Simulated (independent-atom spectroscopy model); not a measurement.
Calculated core-loss signals from Born partial cross sections, each subshell integrated from its own tabulated edge; fine structure, white lines and giant resonances are missing. Listed are K, p, d and f edges from 35 to 3200 eV; where a pair is split by more than 0.35 of the window only the lower edge is given, and overlap of windows is ignored. Conditions: 80 keV beam, collection semi-angle 50 mrad, window 50 eV.

Q: Which composition gives this spectrum?

| edge (eV) | relative intensity |
| --- | --- |
| 42 | 100.0 |
| 402 | 1.7 |
| 574 | 5.4 |

In this model the signal per atom, relative to the largest, is 1.00 for the peak at 42, 0.0333 for the peak at 402.

A. CrN
B. Cr₃N₂
C. Cr₂N
D. Cr₃N

A: C. Assignments: 42 Cr M2,3, 402 N K, 574 Cr L2,3. Intensity over signal per atom gives Cr 100.0/1.00 ≈ 100, N 1.7/0.0333 ≈ 50, in the ratio 2 : 1.
